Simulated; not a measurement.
**What DFT gives for Mn$_{2}$CoC$_{2}$**

```yaml
crystal:
  lattice:
    - [2.82132, 0.00000, 0.00000]
    - [1.41066, -4.58885, 0.00000]
    - [0.00000, 0.00000, -6.91886]
  atoms:
    - { symbol: Mn, position: [0.14200, 0.71600, 0.93100] }
    - { symbol: Mn, position: [0.85800, 0.28400, 0.43100] }
    - { symbol: Mn, position: [0.85800, 0.28400, 0.06900] }
    - { symbol: Mn, position: [0.14200, 0.71600, 0.56900] }
    - { symbol: Co, position: [0.40600, 0.18800, 0.75000] }
    - { symbol: Co, position: [0.59400, 0.81200, 0.25000] }
    - { symbol: C, position: [0.75500, 0.49000, 0.75000] }
    - { symbol: C, position: [0.24500, 0.51000, 0.25000] }
    - { symbol: C, position: [0.50000, 0.00000, 0.00000] }
    - { symbol: C, position: [0.50000, 0.00000, 0.50000] }
```

Method: r2SCAN, no spin polarisation; PAW, plane waves to 500 eV, 9×9×4 Γ-centred mesh, fermi-dirac occupations (width 0.0975 eV), atoms fixed.

Task: Metal or insulator?

Result: It is a metal, with about 13 states/eV a cell as the mean within 0.25 eV of the Fermi level, mostly Mn d (77 %) and Co d (16 %).

Task: Is it stable against the elements?

Result: 0.41 eV an atom against the elements' usual phases (free molecules for gases, crystals otherwise, with no correction for O₂ or N₂), so at this geometry it isn't bound against them. Relaxing would lower it.

Task: Where is the largest force?

Result: The largest is on Co5 (and as large on other atoms): 1.12 eV/Å, components (0.00, -1.12, 0.00). It makes 117° with the line to a nearest neighbour, C9 at 1.93 Å.

Task: Is the cell too large or too small?

Result: The pressure is -22.2 GPa (compression positive), so with the atoms held at these fractions the cell would first shrink; the forces are large, so a full relaxation may end otherwise. The principal stresses -25.8, -23.3, -17.6 GPa differ, so its shape would change too.

Task: Describe some of the short contacts.

Result: Co–C at 1.93 Å: least valence density 0.79 e/Å³ and ELF 0.40 there. Mn–C at 1.98 Å: least valence density 0.74 e/Å³ and ELF 0.41 there. Both are smooth PAW fields, read partly inside the augmentation spheres.

Origin: a known structure type with other elements, at an estimated volume, so it need not be a known compound. Caveats: no spin polarisation, so a magnetic state may lie lower; atoms or cell far from equilibrium.

Cost: the run behind this (10 atoms in its input) needed 96 s of wall time on one thread (processor not recorded). The program was a development build.
